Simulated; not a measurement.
A generated cell, not matched to a known phase here, of TiB: Fm-3m (No. 225), cF8, rock salt type; a = 4.489 Å, b = 4.489 Å, c = 4.489 Å, α = 90.00°, β = 90.00°, γ = 90.00°; B 4a (0.000, 0.000, 0.000); Ti 4b (0.500, 0.500, 0.500). The numbers are results of PBEsol (plane waves to 420 eV, PAW, scalar-relativistic), not measurements. Element references, the lowest calculated here: Ti (P6₃/mmc), B (R-3m).

Total energies (eV/atom, σ → 0; comparable only within this code, potentials and settings):

```csv
phase,E (eV/atom)
TiB (Fm-3m),-1313.629
Ti (P6₃/mmc),-2473.897
B (R-3m),-152.668
TiB2 (P6/mmm),-927.541
```

### Question
What is the formation energy of this Fm-3m form of TiB from the elements?

### Answer
E_f = -1313.629 − [1 × (-2473.897) + 1 × (-152.668)] / 2 = -0.35 eV/atom (-0.7 eV per formula unit).

### Question
How does this cell stand against the other phases calculated?

### Answer
It lies 0.50 eV/atom above their hull: TiB → 0.5 TiB2 + 0.5 Ti (TiB2 P6/mmm, Ti P6₃/mmc) releases that much. A lower structure of this composition may exist.

Hull of the energies calculated here, no anion corrections, zero temperature, no zero-point energy; an uncalculated phase could lie lower. Values are rounded to 0.01 eV/atom. Not shown to be the ambient phase of their composition (a lower form may be missing, and a cell relaxed within its start's symmetry can be a saddle point): TiB (Fm-3m). The compounds carry no spin polarisation.
